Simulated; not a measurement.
## ThCd3 (AuCu3-type structure)

Computed with an electronic-structure code (plane waves, PAW, 420 eV cutoff): PBEsol, scalar-relativistic, no spin polarisation, Γ-centred 8×8×8 mesh, 0.05 eV Gaussian smearing; PAW files: the program's generated set soft_2.

```
Th Cd
1.0
     4.61939    0.00000    0.00000
     0.00000    4.61939    0.00000
     0.00000    0.00000    4.61939
Th Cd
1 3
Direct
  0.00000 0.00000 0.00000
  0.00000 0.50000 0.50000
  0.50000 0.50000 0.00000
  0.50000 0.00000 0.50000
```

The start was a prototype's sites filled with these elements, not a measured cell.

The cell is relaxed to zero pressure at this level.

The cell has space group Pm-3m (read at 0.01 Å). In it the stress is 0.04, 0.04, 0.04, 0.00, 0.00, 0.00 GPa and the largest force component 0.000 eV/Å. Each change below starts from this cell, without further relaxation. Stress is in GPa, positive in compression, in the order xx, yy, zz, yz, xz, xy; energies are counted from the cell above and are free energies with the smearing's entropy, which match forces and stress in a metal.

Task: What happens when atom 1 (Th) is moved by 0.12 Å along x?

Result: The energy changes by 45.5 meV per cell, and the force on it along the shift is -0.761 eV/Å (−F/u = 6.34 eV/Å²). Stress: 0.18, 0.32, 0.32, 0.00, 0.00, 0.00.
| atom | Fx (eV/Å) | Fy | Fz |
| --- | --- | --- | --- |
| Th1 | -0.761 | 0.000 | 0.000 |
| Cd2 | -0.004 | 0.000 | 0.000 |
| Cd3 | 0.382 | 0.000 | 0.000 |
| Cd4 | 0.382 | 0.000 | 0.000 |
In a harmonic crystal the energy would rise by −½F·u = ½ × 6.34 × 0.12² eV = 45.6 meV, which matches.

Task: What stress follows from an engineering strain of 1 % in xy, atoms carried along?

Result: 0.05, 0.05, 0.04, 0.00, 0.00, -0.37 GPa; the energy changes by 1.1 meV per cell.
The change of the stress over the strain gives a clamped-atom stiffness of about 37 GPa for this component.
In a harmonic crystal the energy would rise by V(½Cε² − σ₀ε), with σ₀ the stress of the unstrained cell, = 1.1 meV, which matches.

Scalar-relativistic only: spin–orbit splittings of the heavy atoms' levels are missing.

Timing: 3 timed runs behind this (PBEsol single point; inputs of 4 atoms) took 4.6 to 9.8 s of wall time each, on 4 threads (processor not recorded). The program was a development build.
